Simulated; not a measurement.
Input file for the program:

Input:
```yaml
crystal:
  lattice:
    - [0.0, 3.5193858119, 3.5193858119]
    - [3.5193858119, 0.0, 3.5193858119]
    - [3.5193858119, 3.5193858119, 0.0]
  atoms:
    - { symbol: Sr, position: [0.0, 0.0, 0.0] }
    - { symbol: Cl, position: [0.75, 0.75, 0.75] }
    - { symbol: Cl, position: [0.25, 0.25, 0.25] }
kpoints:
  mp_grid: { grid: [7, 7, 7] }
basis: { xc_grid: 2 }
hamiltonian:
  xc: pbe
  pseudopotentials: { kind: paw }
scf:
  occupations: { method: gaussian, width: 0.01 }
relax:
  f_tol: 0.01
  max_steps: 60
  cell: { stress_tol: 0.008 }
output: { eigenvalues: true }
```

Output (shortened):

```
Pseudopotential: Sr, paw, valence charge 10
Pseudopotential: Cl, paw, valence charge 7
Functional definition: PBE
Crystal: 3 atoms, lattice volume = 87.183 Å³
Basis set: ecut = 420 eV, 1687 PW (Γ), exchange–correlation on 72×72×72 points (8 copies of the dense FFT grid, shifted against one another)
Bands: 16, of which v1, the nominal top of the filled ones, is band 12 counted from 1 (11 counted from 0)
Symmetry: 48 space group operations
Space group: Fm-3m (ITA 225), of the structure as read, at distance tolerance 4.4e-5 Å
k-points: 20 of 343
SCF iter   1: F=—  HF=-5710.730654 eV  |F-HF|=—  |Δ(HF+E_count)|=         —  Δρ=3.58e-4  dr2=7.89e-5  ethr=1.77e-3  ⟨swp⟩=9.8  Hψ=2357  notcnv=0
preconditioner: auto → none
SCF iter   2: F=—  HF=-5710.731927 eV  |F-HF|=—  |Δ(HF+E_count)|=   1.27e-3  Δρ=1.92e-4  dr2=1.81e-5  ethr=3.29e-7  ⟨swp⟩=3.4  Hψ=1103  notcnv=0
SCF iter   3: F=—  HF=-5710.731950 eV  |F-HF|=—  |Δ(HF+E_count)|=   2.31e-5  Δρ=1.05e-4  dr2=3.34e-6  ethr=7.53e-8  ⟨swp⟩=2.0  Hψ=479  notcnv=0
SCF iter   4: F=—  HF=-5710.731983 eV  |F-HF|=—  |Δ(HF+E_count)|=   3.28e-5  Δρ=2.25e-5  dr2=4.23e-7  ethr=1.39e-8  ⟨swp⟩=2.0  Hψ=623  notcnv=0
iter 5 did not close the SCF: its close was put off for the readings that it lacked (scf_convergence_deferred on its scf_iter line)
SCF iter   5: F=-5710.731983 eV  HF=-5710.731983 eV  |F-HF|=2.81e-8  |Δ(HF+E_count)|=   4.94e-8  Δρ=1.09e-5  dr2=9.21e-8  ethr=1.76e-9  ⟨swp⟩=2.9  Hψ=499  notcnv=0
SCF iter   6: F=-5710.731983 eV  HF=-5710.731983 eV  |F-HF|=3.26e-9  |Δ(HF+E_count)|=   2.79e-9  Δρ=4.14e-6  dr2=1.27e-8  ethr=3.84e-10  ⟨swp⟩=2.9  Hψ=1198  notcnv=0
SCF 1 converged in 6 iterations: F = -5710.731983 eV  dr2 = 1.27e-8
relax step   1: F+E_penalty+E_count = -5710.73198290 eV  Δ(F+E_penalty+E_count) = +0.000e0 eV  max|allowed force component| = 9.637e-19 eV/Å  Δτ_max = 0.0000 Å  P = +0.035 GPa  Ω = 87.183 Å³  (6 SCF iters, dr2 threshold 1.00e-7 eV, accepted)
Crystal: 3 atoms, lattice volume = 87.265 Å³
iter 1 solved again at ethr=1.32e-8 eV; its pass at ethr=3.10e-3 eV (dr2=3.17e-6 eV) is discarded
SCF iter   1: F=—  HF=-5710.731965 eV  |F-HF|=—  |Δ(HF+E_count)|=         —  Δρ=3.35e-5  dr2=2.88e-6  ethr=1.32e-8  ⟨swp⟩=2.0  Hψ=2073  notcnv=0
preconditioner: auto → none
SCF iter   2: F=—  HF=-5710.731992 eV  |F-HF|=—  |Δ(HF+E_count)|=   2.66e-5  Δρ=1.77e-5  dr2=3.71e-7  ethr=1.20e-8  ⟨swp⟩=2.1  Hψ=531  notcnv=0
SCF iter   3: F=—  HF=-5710.731992 eV  |F-HF|=—  |Δ(HF+E_count)|=   5.52e-8  Δρ=5.38e-6  dr2=3.17e-8  ethr=1.55e-9  ⟨swp⟩=2.0  Hψ=445  notcnv=0
SCF iter   4: F=-5710.731992 eV  HF=-5710.731992 eV  |F-HF|=6.77e-10  |Δ(HF+E_count)|=   3.70e-9  Δρ=1.30e-6  dr2=1.22e-9  ethr=1.26e-11  ⟨swp⟩=3.9  Hψ=1537  notcnv=0
SCF 2 converged in 4 iterations: F = -5710.731992 eV  dr2 = 1.22e-9
relax step   2: F+E_penalty+E_count = -5710.73199158 eV  Δ(F+E_penalty+E_count) = -8.674e-6 eV  max|allowed force component| = 8.866e-18 eV/Å  Δτ_max = 0.0000 Å  P = +0.003 GPa  Ω = 87.265 Å³  energy of the carried Pulay correction = -9.715e-7 eV  (4 SCF …
Crystal: 3 atoms, lattice volume = 87.265 Å³
iter 1 solved again at ethr=5.98e-8 eV; its pass at ethr=3.10e-3 eV (dr2=1.44e-5 eV) is discarded
SCF iter   1: F=—  HF=-5710.731968 eV  |F-HF|=—  |Δ(HF+E_count)|=         —  Δρ=1.55e-6  dr2=2.08e-9  ethr=5.98e-8  ⟨swp⟩=4.3  Hψ=3611  notcnv=0
preconditioner: auto → none
SCF iter   2: F=—  HF=-5710.731993 eV  |F-HF|=—  |Δ(HF+E_count)|=   2.48e-5  Δρ=9.79e-7  dr2=5.84e-10  ethr=8.69e-12  ⟨swp⟩=3.9  Hψ=823  notcnv=0
SCF iter   3: F=—  HF=-5710.731993 eV  |F-HF|=—  |Δ(HF+E_count)|=  2.36e-10  Δρ=5.60e-7  dr2=1.26e-10  ethr=2.43e-12  ⟨swp⟩=2.0  Hψ=435  notcnv=0
SCF iter   4: F=—  HF=-5710.731993 eV  |F-HF|=—  |Δ(HF+E_count)|=  2.48e-10  Δρ=1.23e-7  dr2=9.70e-12  ethr=5.26e-13 (applied; sched 1.00e-12)  ⟨swp⟩=2.4  Hψ=557  notcnv=0
SCF iter   5: F=—  HF=-5710.731993 eV  |F-HF|=—  |Δ(HF+E_count)|=  5.46e-12  Δρ=5.39e-8  dr2=2.07e-12  ethr=4.04e-14 (applied; sched 1.00e-12)  ⟨swp⟩=2.0  Hψ=560  notcnv=0
SCF iter   6: F=-5710.731993 eV  HF=-5710.731993 eV  |F-HF|=9.09e-13  |Δ(HF+E_count)|=  9.09e-13  Δρ=1.92e-8  dr2=1.96e-13  ethr=1.00e-12  ⟨swp⟩=5.3  Hψ=1253  notcnv=0
SCF 3 converged in 6 iterations: F = -5710.731993 eV  dr2 = 1.96e-13
relax step   3: F+E_penalty+E_count = -5710.73199325 eV  Δ(F+E_penalty+E_count) = -1.671e-6 eV  max|allowed force component| = 9.252e-18 eV/Å  Δτ_max = 0.0000 Å  P = +0.003 GPa  Ω = 87.265 Å³  stress off target by 2.85e-3 GPa  SCF on the basis re-selected at …
basis re-selected at this cell: Δ(F+E_penalty+E_count) = -1.671e-6 eV, ΔP = +0.000 GPa vs the last step
the relaxation is at rest under the 48 symmetry operations that the run kept from its start: a minimum is not shown …
SCF converged after 6 iterations
Stability not checked: this state was not tested for a lower state beside it, because too few of the mixer's solves of this state at the end of the SCF gave a …
Free energy (F): -5710.731993 eV
Harris-Foulkes:  -5710.731993 eV  (|F-HF|=9.09e-13)
Internal energy: -5710.731993 eV  (E = F + TS)
E sigma→0 (E₀):  -5710.731993 eV
Fermi energy:    5.443730 eV
--- Per-component energies (eV) ---
  E_band       = -152.987321
  E_kinetic    = 567.701151
  E_local      = -1198.659258  (includes V_loc(G=0)·N_el)
  E_nonlocal   = 258.720288
  E_hartree    = 330.662687
  E_xc         = -388.731168
  E_vxc        = -407.549169  (∫ρ·V_xc dr)
  E_paw        = -4013.334000  (= ΣΔE_a)
  E_vpaw       = -34.525892  (= ΣTr[D̂ρ^β])
  E_aug_tail   = 0.000179  (compensation charges beyond the density's cutoff)
  E_ewald      = -1267.091873
  E_smearing   =  0.000000  (= −TS)
  E_closure    = 0.000000  (closes the sum)
  Σ components = -5710.731993   (vs F -5710.731993, Δ=0.00e0)
  [band-id]    e_kinetic+e_local+e_nonlocal+2·e_hartree+e_vxc+e_vpaw+e_augmentation_tail = -152.987327   (vs E_band -152.987321, Δ=-6.82e-6)
--- Forces (eV/Å), atoms counted from 1 ---
  atom   1  Sr     0.00000000     0.00000000     0.00000000
  atom   2  Cl     0.00000000     0.00000000     0.00000000
  atom   3  Cl     0.00000000     0.00000000     0.00000000
  max |Σ_I F_I| component: 1.16e-18 eV/Å
--- Stress (GPa, compression-positive) ---
        0.002855       0.000000       0.000000
        0.000000       0.002855       0.000000
        0.000000       0.000000       0.002855
  P = ⅓ Tr σ = 0.0029 GPa (0.029 kbar)
--- Band table (eV; the first three rows and the last of 20) ---
  k-point 0: bands = ["-30.0738", "-12.0575", "-12.0575", "-12.0575", "-10.3742", "-9.5807", "0.8171", "0.8171", "0.8171", "2.5181", "2.5181", "2.5181", "8.0782", "8.9514", "8.9514", "11.7689"]
  k-point 1: bands = ["-30.0733", "-12.1138", "-12.0597", "-12.0597", "-10.2729", "-9.6211", "0.8888", "0.8888", "0.9471", "2.2898", "2.4124", "2.4124", "8.5192", "9.0995", "9.0995", "10.9130"]
  k-point 2: bands = ["-30.0722", "-12.2206", "-12.0649", "-12.0649", "-10.0836", "-9.6881", "1.0801", "1.0801", "1.2304", "1.8482", "2.1575", "2.1575", "9.3800", "9.3800", "9.3856", "10.5682"]
  k-point 19: bands = ["-30.0703", "-12.2482", "-12.2023", "-12.0837", "-9.7985", "-9.7531", "0.4819", "0.7850", "1.5054", "1.8375", "2.4825", "2.7069", "8.9990", "9.8827", "9.9730", "10.1620"]
--- Relaxed structure (2 steps of the walk, 2 accepted, 1 SCFs on fresh bases) ---
  F+E_penalty+E_count = -5710.73199325 eV   max|allowed force component| = 9.252e-18 eV/Å   (the final SCF, on the basis selected at the relaxed cell)
  cell:  # Å, volume = 87.2651 Å³
    - [0.0, 3.520493798951038, 3.520493798951038]
    - [3.520493798951038, 0.0, 3.520493798951038]
    - [3.520493798951038, 3.520493798951038, 0.0]
  atoms:
    - { symbol: Sr, position: [0.0, 0.0, 0.0] }
    - { symbol: Cl, position: [0.7500000000000001, 0.7500000000000001, 0.7500000000000001] }
    - { symbol: Cl, position: [0.25, 0.25, 0.25] }
```

Cost: around 5 core-seconds (rough) on shared cores.

The cell was relaxed with PBE under the symmetry of its start. Spin–orbit coupling is left out wherever it is not named.

Potentials: the later of the program's two PAW sets.

The program is a plane-wave DFT code.
